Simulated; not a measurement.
# rocksalt-structured AcTe

Method: PBEsol, scalar-relativistic; no spin polarisation; PAW, 600 eV, 8×8×8 k-mesh, Gaussian smearing of 0.05 eV. The datasets are the program's generated set soft_2.

```cif
data_structure
_symmetry_space_group_name_H-M 'P 1'
_symmetry_Int_Tables_number 1
_cell_length_a 4.6676
_cell_length_b 4.6676
_cell_length_c 4.6676
_cell_angle_alpha 60.000
_cell_angle_beta 60.000
_cell_angle_gamma 60.000
_cell_volume 71.91
loop_
_atom_site_label
_atom_site_type_symbol
_atom_site_fract_x
_atom_site_fract_y
_atom_site_fract_z
_atom_site_occupancy
Ac1 Ac 0.50000 0.50000 0.50000 1
Te1 Te 0.00000 0.00000 0.00000 1
```

The structure was built from a prototype; whether the compound forms in it isn't claimed.

The cell is relaxed to zero pressure at this level.

Path: Γ–X–U | K–Γ–L–W–X, with Γ = (0.000, 0.000, 0.000), X = (0.500, 0.000, 0.500), U = (0.625, 0.250, 0.625), K = (0.375, 0.375, 0.750), L = (0.500, 0.500, 0.500), W = (0.500, 0.250, 0.750) in reciprocal vectors of the calculation's cell.

Q: Is it a metal or an insulator, and if it has a gap, where are the band edges on this path?

A: A metal: bands cross the Fermi level.

Levels between -5 and 3 eV from the Fermi level at the path's named points:
| point | below E_F (eV) | above E_F (eV) |
| --- | --- | --- |
| Γ | -2.58 -2.58 -2.58 | 0.04 0.04 0.04 0.47 0.89 0.89 2.49 |
| X | -3.46 -2.81 -2.81 -1.68 | 1.89 2.08 |
| U and K | -4.13 -3.48 -3.44 -0.46 | 2.31 2.54 2.66 |
| L | -4.03 -4.03 | 1.34 2.46 2.60 2.60 2.99 2.99 |
| W | -4.27 -3.42 -3.42 | 0.62 0.62 2.14 |

With 37 valence electrons in the calculation's cell and no magnetic order, the bands, two electrons each, can't all be full or empty: band theory demands a metal. A formal count (Ac³⁺, Te²⁻) leaves 1 electron a formula unit beyond the anions' closed shells. It goes into the bands above the anion p states, which fits the metal found.

Scalar-relativistic only: spin–orbit splittings of the heavy atoms' levels are missing. Spin polarisation wasn't tried.

Run time: the PBEsol single point behind this (2 atoms in its input) took 6.7 s (wall time) on 4 threads of Arm Neoverse V1. Launch command: `dft run input.yaml --threads 4 --pin off --max-ram 4096MiB --backend cpu --events-out ev --progress --plain --runs-dir out`. The host was shared with other jobs. The program was a development build.
